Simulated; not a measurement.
Consider the following.

AgCl (rock salt, Fm-3m), a = 5.6032 Å, b = 5.6032 Å, c = 5.6032 Å, α = 90.00°, β = 90.00°, γ = 90.00°; the cell used has 2 atoms.

This is the HSE06-relaxed structure.

### Question
All from HSE06 (plane waves, PAW), unless another level is named. Give the band gap.

### Answer
2.42 eV (indirect).

### Question
Give the smallest direct gap on the standard path.

### Answer
4.48 eV.

### Question
Give the conduction-band minimum.

### Answer
at Γ.

### Question
Predict the valence-band maximum.

### Answer
at L.

The HSE06 relaxation kept the symmetry of its start. The run is not spin-polarised. The hybrid was solved on a coarse mesh, the path and, where they were found, the r²SCAN edge points; its band edges are the extreme levels among these. Scalar-relativistic: spin–orbit coupling is off unless named, which matters more the heavier the elements.

Potentials: the later of the program's two PAW sets.
